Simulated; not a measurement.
AuBr (I4_1/amd), relaxed with LDA (plane waves, PAW): a = b = 6.834 Å, c = 8.834 Å, α = β = γ = 90.00°.

| Item | Value |
|---|---|
| gap (eV) | 1.20 |
| ΔH_f (eV/atom) | 0.03 |
| B₀ by P(V) fit (GPa) | 22.2 |
| electron conductivity mass (mₑ) | 0.12 |

Problem. The same phase is relaxed and computed with r²SCAN in the same code. What are the cell and these values now?

Solution. a = b = 7.160 Å, c = 9.198 Å, α = β = γ = 90.00°.

- gap (eV): 2.37
- ΔH_f (eV/atom): -0.15
- B₀ by P(V) fit (GPa): 14.4
- electron conductivity mass (mₑ): 0.81

Standing as an ambient phase not checked: AuBr, I4_1/amd (Au on 8c, Br on 8e). All cells were relaxed under the symmetry of their starts (and spin orders); stability against distortions was not tested throughout. Spin–orbit coupling is left out wherever it is not named.

Potentials: the later of the program's two PAW sets.

The program is a plane-wave DFT code.

Formation energies count from the lowest solids of the elements computed at the same level, not from gases.
